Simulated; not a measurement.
# IrPt₃: what symmetry allows forces and stress to be

```xyz
4
Lattice="3.8143 0.0000 0.0000 0.0000 4.1699 0.0000 0.0000 0.0000 4.1699" Properties=species:S:1:pos:R:3 pbc="T T T"
Ir    0.0000    0.0000    0.0000
Pt    0.0000    2.0850    2.0850
Pt    1.7024    0.0000    2.0850
Pt    2.1119    2.0850    0.0000
```

Method: DFT PBEsol, scalar-relativistic, plane waves, PAW.

Cutoff 420 eV; k points 10×10×10 on the computed 4-atom cell (Γ-centred); Gaussian smearing, width 0.10 eV; no spin polarisation.

This distorted cell has space group P-4m2, with 8 operations.

Q: Without a calculation: in which directions can each atom feel a force?

A: A force must be left unchanged by every operation that keeps its atom in place, so it lies in the space that those operations leave fixed. Atoms that the group maps onto each other feel forces of one size.
```
atom site symmetry operations at the site equivalent to atom allowed force (Cartesian)
 Ir1           -4m2                       8                   1                       none
 Pt2           -4m2                       8                   2                       none
 Pt3           2mm.                       4                   3   along (1.00, 0.00, 0.00)
 Pt4           2mm.                       4                   3   along (1.00, 0.00, 0.00)
```

That leaves 1 independent force component of 12. A relaxation in this cell that keeps the symmetry moves the atoms in these directions alone.

Q: And the stress tensor?

A: It must be invariant under the point group, which leaves 2 independent components: yz, xz, xy vanish; yy = zz.

Q: Do the computed values obey this?

A: Yes. Forces (eV/Å):
```
Ir1  0.000  0.000  0.000
Pt2  0.000  0.000  0.000
Pt3  1.496  0.000  0.000
Pt4 -1.496  0.000  0.000
```

Stress (GPa, compression positive, xx yy zz yz xz xy): -16.75 -23.24 -23.24 0.00 0.00 0.00. The program imposes the same operations on density, forces and stress, so this confirms the analysis and is no independent test of the calculation.

Spin–orbit coupling is left out, which can shift energies with elements as heavy as these.

Cost: the PBEsol single point behind this (4 atoms in its input) took 7.2 s (wall time) on one thread (processor not recorded). The program was a development build.
